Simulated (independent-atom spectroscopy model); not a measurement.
Calculated for a thin film: kinematic factor at the mean atomic weight, Rutherford cross section in the laboratory frame with L'Ecuyer screening, area = atoms × cross section. Energy loss, isotope splitting and nuclear resonances are left out, resolution is ideal, and atoms about as light as the ion give no peak. Conditions: 2.3 MeV ⁴He ions, scattering angle 170°.

**Question.** Which composition gives this spectrum?

```tsv
energy (keV)	relative intensity
1466	15.7
1756	8.0
2041	100.0
```

In this model the signal per atom, relative to the largest, is 0.0940 for the peak at 1466, 0.241 for the peak at 1756, 1.00 for the peak at 2041.

A. Cs₂CoCl₄
B. CsCoCl₃
C. Cs₂CoCl
D. Cs₃CoCl₅

**Answer.** D. Assignments: 1466 Cl, 1756 Co, 2041 Cs. Intensity over signal per atom gives Cl 15.7/0.0940 ≈ 170, Co 8.0/0.241 ≈ 33, Cs 100.0/1.00 ≈ 100, in the ratio 5 : 1 : 3.
